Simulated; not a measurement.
The relaxed structure here is a generated cell of W2C: the first start was made by placing the elements on the sites of a structure type, and the end was not matched to a known phase here, so it may be hypothetical.

A relaxed structure of W2C. Space group P2/m (No. 10). All values below come from PBEsol (plane waves to 420 eV, PAW, scalar-relativistic).

```cif
data_C2W4
_chemical_formula_sum 'W4 C2'
_space_group_name_H-M_alt 'P2/m'
_space_group_IT_number 10
_space_group_name_Hall '-P 2y'
_cell_length_a 4.57400
_cell_length_b 2.97726
_cell_length_c 5.72196
_cell_angle_alpha 90.000
_cell_angle_beta 91.655
_cell_angle_gamma 90.000
loop_
_atom_site_label
_atom_site_type_symbol
_atom_site_symmetry_multiplicity
_atom_site_Wyckoff_symbol
_atom_site_fract_x
_atom_site_fract_y
_atom_site_fract_z
_atom_site_occupancy
W1 W 2 m 0.00685 0.00000 0.21742 1
C1 C 2 n 0.24525 0.50000 0.65983 1
W2 W 1 e 0.50000 0.50000 0.00000 1
W3 W 1 g 0.50000 0.00000 0.50000 1
```

```yaml
volume_per_atom: 12.98 Å³
band_gap: zero (metallic)
Density of states at the Fermi level: about 0.52 states/eV/atom (0.05 eV Fermi–Dirac broadening, 10×16×8 k-mesh)
shortest_distances: C–W 2.02 Å; W–W 2.49 Å; C–C 2.85 Å
k-mesh: 10×16×8
```

Band energies at high-symmetry points (eV from the Fermi level; labels of this space group; no spin-orbit coupling), from −5 eV up to 2.2 eV:

```tsv
point	energies
Γ	-4.98 -4.31 -4.16 -3.62 -2.71 -2.25 -1.70 -1.17 -0.72 0.13 0.15 0.58 1.40 1.95 1.97
Z	-4.75 -4.39 -4.13 -3.91 -3.26 -3.14 -1.75 -1.50 -0.18 -0.12
D	-4.90 -4.49 -4.30 -3.80 -3.70 -2.58 -1.89 -1.81 -1.03 1.18 1.99 2.16
B	-3.93 -3.91 -3.86 -3.75 -2.19 -2.03 -1.90 -0.02 0.28 0.34 0.54 1.10 1.88 1.98 2.17
A	-4.93 -4.71 -4.53 -3.73 -3.63 -3.52 -2.40 -2.11 -1.93 -0.68 -0.23 0.82 0.89 1.54 1.62 1.66
E	-4.45 -4.11 -3.58 -3.37 -2.36 -2.07 -1.57 -0.90 -0.41 -0.41 -0.16 0.37 0.73 2.06 2.09
C2	-4.96 -4.30 -3.47 -3.37 -3.30 -3.07 -2.67 -2.53 -2.37 -1.37 0.24 0.85 1.34 1.93
Y2	-4.26 -3.60 -3.46 -3.18 -2.73 -1.68 -1.35 -1.29 -0.06 0.03 0.96 1.75 2.19
```

No spin polarisation in the result.

The run could not lose the symmetry of its start: the end is stationary, and may be a saddle point rather than a minimum.

It was reached from a disturbed copy of a P-3m1 (No. 164) cell (AFLOW prototype AB2_hP3_164_a_d (C6, as in CdI2)), against which it lies +0.34 eV/atom.
